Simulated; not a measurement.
SiSnTe₃ and its competing phases

Computed with DFT PBE, scalar-relativistic, plane waves, PAW. All cells share a 420 eV cutoff and Γ-centred k meshes spaced at most about 0.3 Å⁻¹ (about 0.25 or finer for metals, 2π included). No spin polarisation.

The zero of energy is the elements' standard structures at the same level; no fitted shifts are applied. The references include grey tin.

Temperature and zero-point effects are left out. Spin–orbit coupling, which can matter for Te, is left out. The reference form of Te is held partly by dispersion forces, which this level lacks.

The competitors are the elements and 7 reference phases of this chemical system (from databases or known types: Si3Sn, Si7Sn, SiTe, SiTe2, Sn3Te, SnTe, SnTe3), relaxed at the same level; other known phases may be missing.

The candidate was reached from: VPbO3 type (P4mm).

```yaml
crystal:
  lattice:
    - [5.09601, 0.00000, 0.00000]
    - [0.00000, 5.09601, 0.00000]
    - [0.00000, 0.00000, 6.45695]
  atoms:
    - { symbol: Si, position: [0.00000, 0.00000, 0.01296] }
    - { symbol: Sn, position: [0.50000, 0.50000, 0.56559] }
    - { symbol: Te, position: [0.50000, 0.00000, 0.85686] }
    - { symbol: Te, position: [0.00000, 0.50000, 0.85686] }
    - { symbol: Te, position: [0.00000, 0.00000, 0.39773] }
```

**Question.** Is it stable, and against what?

**Answer.** Not stable. Its formation energy is 0.063 eV/atom. The lowest competing mixture at this composition is this:

```json
{"phase": "Si", "space group": "-", "source": "element", "share of atoms": "0.2000", "ΔE_f (eV/atom)": "-0.0007"}
{"phase": "Te", "space group": "-", "source": "element", "share of atoms": "0.4000", "ΔE_f (eV/atom)": "0.000"}
{"phase": "SnTe", "space group": "Fm-3m (No. 225)", "source": "Materials Project", "share of atoms": "0.4000", "ΔE_f (eV/atom)": "-0.288"}
```

The lowest database cell of Si (-0.0007) lies slightly below the reference, hence the non-zero entry.

The mixture lies at -0.115 eV/atom, and the candidate lies 178 meV/atom above it. The candidate matches no cell in the subsets of the Crystallography Open Database and the Materials Project at hand. It is metastable at best. Whether it is a true minimum wasn't tested by phonons.
